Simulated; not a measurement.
Pd:
```
Pd
1.0
    2.59711     0.00000     0.00000
   -1.29856     2.24916     0.00000
    0.00000     0.00000    26.00000
Pd
1
Cartesian
  0.00000   0.00000  13.00000
```
The run is spin-polarised; the Pd atom carries a small moment, about 0.23 μB, along spin up (↑). Gaussian smearing of 0.1 eV, 30×30×1 k-mesh.
The layer is periodic in x and y and isolated along z.

Relaxed with r²SCAN+D4. Special points in fractions of this cell's reciprocal vectors: Γ (0.000, 0.000, 0.000); M (0.500, 0.000, 0.000); K (0.333, 0.333, 0.000).

List the band energies nearest the Fermi level at these points for DFT-r²SCAN+D4 with PAW potentials.

In eV from the Fermi level; about four levels below and three above (degenerate sets whole), none deeper than 8.9 eV; … stands for higher levels left out; points with the same levels are listed once.

```json
[
 {"k": "Γ ↑", "below": "-2.58 -2.58 -1.67 -0.09 -0.09", "above": "2.21 …"},
 {"k": "M ↑", "below": "-5.10 -3.32 -0.70 -0.54", "above": "0.89 4.20 …"},
 {"k": "K ↑", "below": "-2.61 -2.61 -2.34 -2.34 -0.55", "above": "…"},
 {"k": "Γ ↓", "below": "-5.23 -2.40 -2.40 -1.59", "above": "0.27 0.27 2.22"},
 {"k": "M ↓", "below": "-4.97 -3.04 -0.43 -0.36", "above": "1.10 4.21 …"},
 {"k": "K ↓", "below": "-2.46 -2.46 -2.04 -2.04 -0.45", "above": "…"}
]
```

Space group P6/mmm (flat triangular-type). The layer was typed in or built on a layer type; whether it exists free-standing was not checked. It is flat by the symmetry kept. The cell was relaxed with r²SCAN+D4 under the symmetry of its start; its stability against distortions is not shown here. Magnetic state: ferromagnetic, the only order run, not a proven ground state. The cell computed holds one magnetic atom, so no antiferromagnetic order was within reach. The small moment, and with it the splitting between ↑ and ↓ levels, is sensitive to the settings: a run with 0.05 eV smearing on an 18×18×1 mesh, in a nearly equal cell, gave 0.32 μB. Other orbital occupations within this spin state were not tried. The pairwise dispersion correction was not fitted to metals. Spin–orbit coupling is left out wherever it is not named.

Potentials: the later of the program's two PAW sets.
